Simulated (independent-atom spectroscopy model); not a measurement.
**X-ray reflectivity of SrTiO₃ / Si₃N₄ / PbS / TaN / GaAs**

Model calculation of the specular X-ray reflectivity by Parratt recursion with Névot-Croce roughness and Henke factors; no beam divergence or background; θ is the grazing angle of incidence, not 2θ. Photon energy 6930.3 eV; layers from the top.

| layer | density (g/cm³) | thickness (nm) | roughness of its top (nm) |
| --- | --- | --- | --- |
| SrTiO₃ | 4.69 | 6.84 | 0.5 |
| Si₃N₄ | 2.91 | 10.5 | 0.49 |
| PbS | 6.78 | 3.45 | 0.29 |
| TaN | 12.25 | 10.4 | 0.81 |
| GaAs | 5.32 | substrate | 0.72 |

| θ (°) | log₁₀ R |
| --- | --- |
| 0.09 | -0.01 |
| 0.13 | -0.02 |
| 0.17 | -0.03 |
| 0.21 | -0.04 |
| 0.25 | -0.06 |
| 0.29 | -0.09 |
| 0.33 | -0.19 |
| 0.37 | -0.70 |
| 0.41 | -0.19 |
| 0.45 | -0.23 |
| 0.49 | -0.51 |
| 0.53 | -1.03 |
| 0.57 | -0.85 |
| 0.61 | -1.09 |
| 0.65 | -2.11 |
| 0.69 | -2.27 |
| 0.73 | -2.29 |
| 0.77 | -4.13 |
| 0.81 | -2.40 |
| 0.85 | -2.31 |
| 0.89 | -3.02 |
| 0.93 | -2.84 |
| 0.97 | -2.32 |
| 1.01 | -2.38 |
| 1.05 | -2.99 |
| 1.09 | -4.55 |
| 1.13 | -3.25 |
| 1.17 | -3.31 |
| 1.21 | -3.38 |
| 1.25 | -2.92 |
| 1.29 | -2.78 |
| 1.33 | -2.98 |
| 1.37 | -3.56 |
| 1.41 | -3.75 |
| 1.45 | -3.42 |
| 1.49 | -3.49 |
| 1.53 | -3.85 |
| 1.57 | -4.10 |
| 1.61 | -4.22 |
| 1.65 | -4.81 |
| 1.69 | -4.24 |
| 1.73 | -3.72 |
| 1.77 | -3.62 |
| 1.81 | -3.83 |
| 1.85 | -4.39 |
| 1.89 | -4.92 |
| 1.93 | -4.76 |
| 1.97 | -5.07 |
| 2.01 | -5.08 |
| 2.05 | -4.47 |

The reflectivity stays below one half from 0.49° on. Away from its ends the grid shows 10 minima deeper than 0.02 in log₁₀ R, and log₁₀ R is -4.5 at 2.05°.
